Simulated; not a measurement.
Simulated powder pattern, neutron, λ = 1.5401 Å (kinematic, ideal powder, no thermal factors, coherent scattering alone; the 30 strongest lines at most, above 1 %, up to 2θ = 90°):

```json
[
 {"2θ (°)": "28.34", "I/Imax (%)": "16"},
 {"2θ (°)": "32.47", "I/Imax (%)": "47"},
 {"2θ (°)": "33.62", "I/Imax (%)": "25"},
 {"2θ (°)": "39.91", "I/Imax (%)": "15"},
 {"2θ (°)": "41.79", "I/Imax (%)": "65"},
 {"2θ (°)": "42.75", "I/Imax (%)": "100"},
 {"2θ (°)": "43.66", "I/Imax (%)": "31"},
 {"2θ (°)": "47.99", "I/Imax (%)": "20"},
 {"2θ (°)": "49.35", "I/Imax (%)": "43"},
 {"2θ (°)": "50.26", "I/Imax (%)": "27"},
 {"2θ (°)": "51.79", "I/Imax (%)": "39"},
 {"2θ (°)": "61.04", "I/Imax (%)": "18"},
 {"2θ (°)": "67.81", "I/Imax (%)": "15"},
 {"2θ (°)": "67.99", "I/Imax (%)": "31"},
 {"2θ (°)": "69.32", "I/Imax (%)": "16"},
 {"2θ (°)": "70.75", "I/Imax (%)": "10.0"},
 {"2θ (°)": "71.30", "I/Imax (%)": "21"},
 {"2θ (°)": "72.72", "I/Imax (%)": "26"},
 {"2θ (°)": "73.10", "I/Imax (%)": "30"},
 {"2θ (°)": "77.80", "I/Imax (%)": "10"},
 {"2θ (°)": "81.57", "I/Imax (%)": "11"},
 {"2θ (°)": "81.61", "I/Imax (%)": "20"},
 {"2θ (°)": "82.96", "I/Imax (%)": "8.5"},
 {"2θ (°)": "84.74", "I/Imax (%)": "8.8"},
 {"2θ (°)": "86.08", "I/Imax (%)": "11"},
 {"2θ (°)": "86.47", "I/Imax (%)": "62"},
 {"2θ (°)": "86.63", "I/Imax (%)": "13"},
 {"2θ (°)": "87.22", "I/Imax (%)": "22"},
 {"2θ (°)": "87.87", "I/Imax (%)": "36"},
 {"2θ (°)": "88.33", "I/Imax (%)": "22"}
]
```

The pattern belongs to a structure relaxed with the unnamed program at the LDA level (PAW).

Problem. Which of these materials gives this?
A) Ga2Pt, fluorite or antifluorite type
B) GeSe, Pnma (Ge on 4c, Se on 4c)
C) GePt, Pnma (Pt on 4c, Ge on 4c)
D) Ge, β-Sn type

Solution. C, GePt, Pnma (Pt on 4c, Ge on 4c)

Problem. Give the lattice parameters.

Solution. a = 5.705 Å, b = 3.689 Å, c = 6.022 Å.

Symmetry was held in the LDA relaxation; of distortions, only those at the zone centre were tested. No spin polarisation was allowed. Spin–orbit coupling is left out wherever it is not named.

Potentials: the later of the program's two PAW sets.
